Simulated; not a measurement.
## SiMo3 under strain — coordination and Mo-95 quadrupole coupling

Cell: an entry of the Crystallography Open Database (COD), relaxed with PBE at fixed cell and then changed (z stretched by 1 %, ions relaxed).

```yaml
crystal:
  lattice:
    - [4.89300, 0.00000, 0.00000]
    - [0.00000, 4.89300, 0.00000]
    - [0.00000, 0.00000, 4.94193]
  atoms:
    - { symbol: Si, position: [0.00000, 0.00000, 0.00000] }
    - { symbol: Si, position: [0.50000, 0.50000, 0.50000] }
    - { symbol: Mo, position: [0.25000, 0.00000, 0.50000] }
    - { symbol: Mo, position: [0.50000, 0.75000, 0.00000] }
    - { symbol: Mo, position: [0.75000, 0.00000, 0.50000] }
    - { symbol: Mo, position: [0.50000, 0.25000, 0.00000] }
    - { symbol: Mo, position: [0.00000, 0.50000, 0.75000] }
    - { symbol: Mo, position: [0.00000, 0.50000, 0.25000] }
```

Atom numbers follow the list; atoms alike are taken as one site, whose name carries the number of the first.

Method: Kohn–Sham DFT, PBE, plane waves and PAW, scalar-relativistic, 420 eV cutoff, Γ-centred 10×10×10 k-points, Fermi–Dirac smearing 0.05 eV.

Q(Mo-95) = -22.00 mb.

Problem. Rank these Mo sites by |C_Q|, smallest first.
A. Mo7: 10 Mo at 2.47–3.00 Å, 4 Si at 2.74 Å
B. Mo3: 10 Mo at 2.45–3.02 Å, 4 Si at 2.74–2.76 Å

Solution. A (1.71 MHz, η = 0.00), B (1.96 MHz, η = 0.23).

An axis of threefold or higher order runs through Mo7, so V_zz lies along it and η is zero.

With no gap above 0.1 eV, as in a metal, the gradients can converge slowly in k. Without spin–orbit coupling (the program notes it for Mo) the gradients can shift by some per cent, and by up to a factor of two, as the program warns.

Run time: the run behind this (8 atoms in its input) took 46 s (wall time) on one thread of Intel Xeon 6975P-C (Granite Rapids), with a peak memory of 0.97 GiB. The command was `dft run input.yaml --threads 1 --pin off --max-ram 3072MiB --backend cpu --events-out ev --progress --plain --runs-dir out`. The host was shared with other jobs. The program was a development build.
